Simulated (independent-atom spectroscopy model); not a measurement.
# Electron backscattering and penetration of Nd₂FeSb₄

Material: Nd₂FeSb₄, density 7.328 g/cm³ (from a DFT-relaxed cell). Monte Carlo simulation with 6000 electron tracks, free-atom Dirac elastic cross sections and the Joy-Luo stopping power; no straggling, secondaries or channelling.

Beam tilt 0° from the normal.

| beam (keV) | backscatter coefficient | mean exit energy / beam energy | depth holding 99 % of tracks (nm) | median deposition depth (nm) | radius holding 90 % of exits (nm) |
| --- | --- | --- | --- | --- | --- |
| 3 | 0.39 | 0.72 | 78 | 22 | 36 |
| 25 | 0.41 | 0.74 | 1900 | 540 | 1000 |
| 30 | 0.42 | 0.74 | 2500 | 740 | 1400 |

Run: 2.0 s of CPU time on 1 thread of Intel(R) Xeon(R) Processor @ 2.60GHz (shared host), peak memory 0.87 GiB.
